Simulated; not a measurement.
**Two runs on CaPb**

Structure from Materials Project entry mp-20034 (possibly hypothetical), not relaxed further. The listed cell was then made from it by scaling, straining or moving an atom.

First run: DFT, LDA, all-electron PAW with datasets made for the crystal, scalar-relativistic.

Command: `dft run input.yaml --threads 1 --pin off --max-ram 2048MiB --backend cpu --events-out ev --progress --plain --runs-dir out` The run took 12 s on 1 thread of Arm Neoverse V1, on a shared host, peak memory 0.51 GiB.

```yaml
crystal:
  lattice:
    - [3.5061724633, 0.0, 0.0]
    - [0.0, 3.5061724633, 0.0]
    - [0.0, 0.0, 4.5490643301]
  atoms:
    - { symbol: Ca, position: [0.0, 0.0, 0.0] }
    - { symbol: Pb, position: [0.5, 0.5, 0.5] }
kpoints:
  mp_grid: { grid: [10, 10, 8] }
scf:
  occupations: { method: fermi_dirac, width: 0.05 }
hamiltonian:
  xc: lda
  pseudopotentials: { kind: all_electron, datasets: crystal }
output:
  forces: true
  stress: true
  eigenvalues: true
  efg: { contact_densities: true }
```

Result: converged; pressure -0.93 GPa; no gap on the k mesh; 8 SCF iterations.

No spin–orbit coupling, which matters for the heavy atoms here.

The input is then changed:

```diff
@@ -10,5 +10,7 @@
   mp_grid: { grid: [10, 10, 8] }
 scf:
-  occupations: { method: fermi_dirac, width: 0.05 }
+  occupations: { method: gaussian, width: 0.05 }
+  mixing: { preconditioner: local_kerker }
+  n_extra_bands: 4
 hamiltonian:
   xc: lda
```

What does the second run give?

It converged; energy at zero smearing -0.3 meV/atom from the first run; pressure -0.92 GPa; no gap on the k mesh; 8 SCF iterations.

The results part of its log:

```
SCF 1 converged in 8 iterations: F = -586234.329184 eV  dr2 = 1.11e-8
  Residual-converged pass: ⟨swp⟩=3.0  Hψ=3641  notcnv=0  max |occ|·‖R‖ = 5.2e-6 eV (tolerance 5.3e-6 eV)  dr2=1.08e-8  dr2_onsite=1.06e-8  max |Δocc| = 8.0e-11
  greatest PAW one-centre occupation: 0.999 electrons in one spin orbital (limit 2), on the Ca atom at site 0 (counted from 0), in its partial waves of l = 0
SCF converged after 8 iterations
Free energy (F): -586234.329184 eV
Harris-Foulkes:  -586234.329184 eV  (|F-HF|=1.09e-8)
Internal energy: -586234.328649 eV  (E = F + TS)
E sigma→0 (E₀):  -586234.328917 eV
Entropy (-TS):   -0.000534 eV (-0.267 meV/atom)
Past the cutoff: the bands carry plane waves up to 1.75 times it, of which those up to 1.5 times it add -0.000310 eV an atom, each by itself; the spheres take 0.000460 eV an atom off the energy for waves past 1.75 times it
By the cutoff:   a pressure is off by up to 0.007 GPa (1.2 times the spheres' own share and the shells' term, over an atom's volume, and 0.004 GPa: a bound that held against runs at twice the plane waves)
Past the cutoffs: a stress includes 0.0003 GPa for waves and charges beyond them, in addition to the slope of what the spheres take
In the spheres:  the bands' charges fall short by 2.1e-6 e at most (sound up to 1e-3)
Fermi energy:    12.565751 eV
--- Per-component energies (eV) ---
  The terms above E_closure are by the made datasets' own strengths, without shells solved beside the bands.
--- Forces (eV/Å), atoms counted from 1 ---
  atom   1  Ca     0.00000000     0.00000000     0.00000000
  atom   2  Pb     0.00000000     0.00000000     0.00000000
  max |Σ_I F_I| component: 2.84e-29 eV/Å
--- Stress (GPa, compression-positive) ---
       -0.574960       0.000000       0.000000
        0.000000      -0.574960       0.000000
        0.000000       0.000000      -1.620479
  P = ⅓ Tr σ = -0.9235 GPa (-9.235 kbar)
--- PAW observables at the nuclei: V_zz in 10²¹ V/m², potentials from the cell's mean, atoms counted from 1 ---
  atom   1  Ca V_zz =    -0.980095   η = 0.0000   by run symmetry: allowed
            electrostatic potential = -2214.627509 V   contact ρ = 41013.789844 e/Å³
  atom   2  Pb V_zz =   -47.355788   η = 0.0000   by run symmetry: allowed
            electrostatic potential = -17472.819308 V   contact ρ = 16457047.619242 e/Å³
--- Band table (eV; the first three rows and the last of 105) ---
  k-point 0: bands = ["-28.4343", "-9.6811", "-9.6119", "-9.6119", "-4.1047", "-3.9380", "-3.8458", "-3.8458", "-3.8324", "2.3692", "11.9534", "12.5402", "13.6835", "16.0920"]
  k-point 1: bands = ["-28.4341", "-9.6859", "-9.6121", "-9.6121", "-4.1044", "-3.9342", "-3.8452", "-3.8452", "-3.8323", "2.4488", "10.7748", "13.6128", "13.6915", "15.5422"]
  k-point 2: bands = ["-28.4338", "-9.6975", "-9.6127", "-9.6127", "-4.1037", "-3.9252", "-3.8435", "-3.8435", "-3.8321", "2.6578", "9.5147", "13.7112", "14.5546", "15.0295"]
  k-point 104: bands = ["-28.3925", "-9.8226", "-9.8226", "-9.6478", "-4.0075", "-3.9222", "-3.9222", "-3.7596", "-3.6996", "6.1362", "10.3339", "10.3339", "10.8042", "16.0815"]
```
